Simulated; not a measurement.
The end point of a relaxation of ZnNi. Method: PBEsol (plane waves to 420 eV, PAW, scalar-relativistic).

```
CELL_PARAMETERS angstrom
      2.84159     0.00000     0.00000
      0.00000     2.84159     0.00000
      0.00000     0.00000     2.84159
ATOMIC_POSITIONS crystal
  Ni 0.50000 0.50000 0.50000
  Zn 0.00000 0.00000 0.00000
```

Problem. Determine the symmetry and give the standard cell with its independent sites.

Solution. Space group Pm-3m (No. 221); a = 2.842 Å, b = 2.842 Å, c = 2.842 Å, α = 90.00°, β = 90.00°, γ = 90.00°

```tsv
atom	site	symmetry	x	y	z
Ni	1b	m-3m	0.5000	0.5000	0.5000
Zn	1a	m-3m	0.0000	0.0000	0.0000
```

This is the CsCl type.

Problem. Give the shortest distances between elements (the closest pairs, up to four, under 3.6 Å).

Solution. Ni–Zn 2.46 Å; Ni–Ni 2.84 Å; Zn–Zn 2.84 Å.

```json
{
 "volume_per_atom": "11.47 Å³",
 "band_gap": "zero (metallic)",
 "Density of states at the Fermi level": "about 0.65 states/eV/atom (0.05 eV Fermi–Dirac broadening, 16×16×16 k-mesh)",
 "magnetic_moment": "zero (the starting moments vanished)"
}
```

No spin polarisation in the result: the starting moments vanished. A magnetic state may lie lower.

The run could not lose the symmetry of its start.
